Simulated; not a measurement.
The following input was run with an electronic-structure code.

```yaml
crystal:
  lattice:
    - [0.0, 4.8625487063, 4.8625487063]
    - [4.8625487063, 0.0, 4.8625487063]
    - [4.8625487063, 4.8625487063, 0.0]
  atoms:
    - { symbol: Ba, position: [0.0, 0.0, 0.0] }
    - { symbol: Sr, position: [0.25, 0.25, 0.25] }
    - { symbol: Sr, position: [0.75, 0.75, 0.75] }
    - { symbol: Sr, position: [0.5, 0.5, 0.5] }
basis:
  ecutwfc: 500
kpoints:
  mp_grid: { grid: [8, 8, 8] }
hamiltonian:
  xc: r2scan
scf:
  occupations: { method: gaussian, width: 0.1 }
output:
  forces: true
  stress: true
  eigenvalues: true
  populations: true
```

Run as
```bash
dft run input.yaml --threads 1 --pin off --max-ram 1331MiB --backend cpu --events-out ev --progress --plain --runs-dir out
```

These are results of an electronic-structure code, DFT r2SCAN, scalar-relativistic, plane waves, PAW, not measurements.

Part of what the program printed, abridged (iterations and final results):

```
SCF iter   1: F=—  HF=-16629.660731 eV  |F-HF|=—  |Δ(HF+E_count)|=         —  Δρ=2.61e-3  dr2=2.49e-2  dr2_τ=6.84e-3  ethr=1.77e-3  ⟨swp⟩=10.0  Hψ=3906  notcnv=0
SCF iter   2: F=—  HF=-16629.784747 eV  |F-HF|=—  |Δ(HF+E_count)|=   1.24e-1  Δρ=1.91e-3  dr2=1.16e-2  dr2_τ=4.08e-4  ethr=6.23e-5  ⟨swp⟩=2.1  Hψ=1552  notcnv=0
SCF iter   3: F=—  HF=-16629.786673 eV  |F-HF|=—  |Δ(HF+E_count)|=   1.93e-3  Δρ=4.93e-4  dr2=1.11e-3  dr2_τ=1.96e-4  ethr=2.90e-5  ⟨swp⟩=3.0  Hψ=1359  notcnv=0
SCF iter   4: F=—  HF=-16629.787019 eV  |F-HF|=—  |Δ(HF+E_count)|=   3.46e-4  Δρ=1.54e-4  dr2=1.06e-4  dr2_τ=9.47e-6  ethr=2.78e-6  ⟨swp⟩=2.7  Hψ=1232  notcnv=0
SCF iter   5: F=—  HF=-16629.787000 eV  |F-HF|=—  |Δ(HF+E_count)|=   1.89e-5  Δρ=3.78e-5  dr2=7.13e-6  dr2_τ=5.49e-7  ethr=2.66e-7  ⟨swp⟩=3.0  Hψ=1323  notcnv=0
SCF iter   6: F=—  HF=-16629.786927 eV  |F-HF|=—  |Δ(HF+E_count)|=   7.34e-5  Δρ=1.52e-5  dr2=1.18e-6  dr2_τ=9.71e-8  ethr=1.78e-8  ⟨swp⟩=2.0  Hψ=836  notcnv=0
SCF iter   7: F=-16629.786927 eV  HF=-16629.786927 eV  |F-HF|=3.12e-9  |Δ(HF+E_count)|=   1.92e-7  Δρ=1.87e-6  dr2=1.32e-8  dr2_τ=1.52e-9  ethr=2.50e-10  ⟨swp⟩=6.8  Hψ=4170  notcnv=0
SCF 1 converged in 7 iterations: F = -16629.786927 eV  dr2 = 1.32e-8
SCF converged after 7 iterations
Free energy (F): -16629.786927 eV
Harris-Foulkes:  -16629.786927 eV  (|F-HF|=3.12e-9)
Internal energy: -16629.757555 eV  (E = F + TS)
E sigma→0 (E₀):  -16629.772241 eV
Entropy (-TS):   -0.029372 eV (-7.343 meV/atom)
Fermi energy:    5.262246 eV
--- Per-component energies (eV) ---
  E_band       = -521.832397
  E_kinetic    = 891.872139
  E_local      = -2698.452716  (includes V_loc(G=0)·N_el)
  E_nonlocal   = 662.069027
  E_hartree    = 707.565424
  E_xc         = -638.308556
  E_vxc        = -667.232038  (∫ρ·V_xc dr)
  E_paw        = -13398.735833  (= ΣΔE_a)
  E_vpaw       = -160.352190  (= ΣTr[D̂ρ^β])
  E_aug_tail   = -0.000002  (compensation charges beyond the density's cutoff)
  E_vtau       = 35.136095  (kinetic-family band-sum trace: ∫τ·v_τ [+ j·A + Jᵃ·Aᵃ] dr)
  E_ewald      = -2155.399345
  E_core_change = -0.367694  (= ΣΔE_core)
  E_smearing   = -0.029372  (= −TS)
--- Forces (eV/Å), atoms counted from 1 ---
  atom   1  Ba     0.00000000     0.00000000     0.00000000
  atom   2  Sr     0.00000000     0.00000000     0.00000000
  atom   3  Sr     0.00000000     0.00000000     0.00000000
  atom   4  Sr     0.00000000     0.00000000     0.00000000
--- Stress (GPa, compression-positive) ---
        0.072339       0.000000       0.000000
        0.000000       0.072339       0.000000
        0.000000       0.000000       0.072339
  P = ⅓ Tr σ = 0.0723 GPa (0.723 kbar)
--- Band table (eV; the first three rows and the last of 29) ---
  k-point 0: bands = ["-32.7238", "-32.7201", "-32.6628", "-24.5722", "-14.0964", "-14.0964", "-14.0964", "-14.0935", "-14.0935", "-14.0935", "-13.9938", "-13.9938", "-13.9938", "-9.3735", "-9.3735", "-9.3735", "1.6794", "5.0196", "5.0196", "5.4336", "5.4336", "5.4336", "5.9247", "5.9247"]
  k-point 1: bands = ["-32.7235", "-32.7202", "-32.6629", "-24.5722", "-14.1052", "-14.1016", "-14.1016", "-14.0892", "-14.0892", "-14.0831", "-13.9956", "-13.9930", "-13.9930", "-9.3742", "-9.3734", "-9.3734", "1.7862", "5.0498", "5.0498", "5.2048", "5.4557", "5.4557", "5.7856", "5.9591"]
  k-point 2: bands = ["-32.7230", "-32.7205", "-32.6633", "-24.5722", "-14.1097", "-14.1075", "-14.1075", "-14.0854", "-14.0854", "-14.0755", "-13.9991", "-13.9910", "-13.9910", "-9.3761", "-9.3733", "-9.3733", "2.0961", "4.6235", "5.1188", "5.1188", "5.5249", "5.5249", "5.6240", "6.0628"]
  k-point 28: bands = ["-32.7213", "-32.7213", "-32.6640", "-24.5722", "-14.1328", "-14.1064", "-14.1064", "-14.0994", "-14.0658", "-14.0658", "-13.9965", "-13.9965", "-13.9842", "-9.3762", "-9.3762", "-9.3727", "3.7403", "3.9048", "3.9048", "4.2734", "5.7848", "5.9305", "5.9305", "6.2752"]
--- Löwdin populations: 4 sites ---
  site symbol q [e]
     0     Ba      9.3667
     1     Sr      9.4951
     2     Sr      9.4951
     3     Sr      9.4903
  spilling = 0.053819 (of n_electrons = 40.000000)
```

Self-consistency was reached.

Cost: the r2SCAN single point behind this (4 atoms in its input) needed 40 s on one thread (processor not recorded). The program was a development build.
